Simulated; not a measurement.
With plane-wave PAW r²SCAN, P in the simple cubic structure (Pm-3m) relaxes to a = 2.433 Å. P has 6 nearest neighbours from 2.43 Å (octahedral).

Electronic character: metallic (no gap).

The bulk modulus is 122 GPa. The relaxed-ion elastic constants in GPa are C11 = 288, C12 = 33.7, C44 = 82.5. The elastic constants imply a Debye temperature near 707 K. The phonon dispersion is stable (no imaginary branch).

This is a known high-pressure phase of the composition, computed here at zero pressure and temperature. Symmetry was held in the r²SCAN relaxation. As this level gives no gap, shear constants depend on the k-mesh and smearing (Fermi–Dirac, 0.1 eV here). As this level gives no gap, phonon frequencies hold no LO–TO term and depend on the k-mesh and smearing (Fermi–Dirac, 0.1 eV here). On the denser mesh and wider smearing of the elastic run this cell carries a stress of 0.4 GPa.

Potentials: the later of the program's two PAW sets.
